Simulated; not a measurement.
A starting guess for TeO₂:

```xyz
3
Lattice="0.0000 2.6235 2.6235 2.6235 0.0000 2.6235 2.6235 2.6235 0.0000" Properties=species:S:1:pos:R:3 pbc="T T T"
Te     0.0000     0.0000     0.0000
O      1.3118     1.3118     1.3118
O      3.9353     3.9353     3.9353
```

Problem. What pressure does DFT-LDA with PAW potentials find here?

Solution. 3.9 GPa.

Problem. Cell and atoms are relaxed under the start's symmetry. What changes?

Solution. The volume grows by 2.0 % and the energy changes by -3 meV/atom; space group Fm-3m. Structure at the end of this first relaxation, on a coarse k-mesh:
```xyz
3
Lattice="0.0000 2.6407 2.6407 2.6407 0.0000 2.6407 2.6407 2.6407 0.0000" Properties=species:S:1:pos:R:3 pbc="T T T"
Te     0.0000     0.0000     0.0000
O      1.3203     1.3203     1.3203
O      3.9610     3.9610     3.9610
```

The cell is a constructed one: a structure type filled with these elements; neither database checked (COD, Materials Project) lists it. COD files the formula under space group No. 19, 61, 92, 136, so this cell is another polymorph or a model. Whether it is the stable phase at ambient conditions was not checked. The cell was relaxed with LDA under the symmetry of its start; whether a distortion lowers the energy is not shown. Scalar-relativistic: spin–orbit coupling is off unless named, which matters more the heavier the elements.

Potentials: the later of the program's two PAW sets.
